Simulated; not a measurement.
LiCaPb, a database entry at a rescaled volume

```xyz
9
Lattice="2.4452 4.2352 0.0000 -2.4452 4.2352 0.0000 0.0000 0.0000 10.8952" Properties=species:S:1:pos:R:3 pbc="T T T"
Ca    0.0000    0.0000    3.6412
Ca    0.0000    0.0000    7.2540
Ca    0.0000    0.0000    0.0000
Li    0.0002    5.6468    2.2662
Li   -0.0002    5.6468    8.6290
Li   -0.0002    2.8236    5.4476
Pb   -0.0002    2.8236    1.6702
Pb    0.0002    2.8236    9.2249
Pb    0.0002    5.6468    5.4476
```

Single point with r2SCAN, no spin polarisation. Cutoff 500 eV, PAW datasets, 6×6×3 Γ-centred k mesh, cold filling (width 0.0272 eV).

(1) How is the charge shared?

(2) Metal or insulator?

(3) What is the formation energy?

(4) Where is the largest force?

(5) What does the stress say?

Origin: a database entry at a rescaled volume.

Results:

(1) Bader charges in e: Li +0.84, Ca +1.31 to +1.34, Pb -2.54 to -1.98. In the mean Ca gives up most and Pb takes most.

(2) It is a metal, with about 4.5 states/eV a cell as the mean within 0.25 eV of the Fermi level, mostly Pb p (83 %).

(3) -0.59 eV an atom against the elements' usual phases (free molecules for gases, crystals otherwise, with no correction for O₂ or N₂), so it is bound against them; other compounds may still compete. Relaxing would lower it.

(4) The largest is on Li4 (and as large on other atoms): 0.16 eV/Å, components (0.00, 0.00, -0.16). It makes 78° with the line to a nearest neighbour, Pb7 at 2.89 Å.

(5) The pressure is 1.0 GPa (compression positive), so with the atoms held at these fractions the cell would first expand.

The run behind this (9 atoms in its input) needed 1.8 min (wall time) on one thread (processor not recorded). Command: `dft run input.yaml --threads 1 --pin off --max-ram 2560MiB --backend cpu --events-out ev --progress --plain --runs-dir out`. The program was a development build.
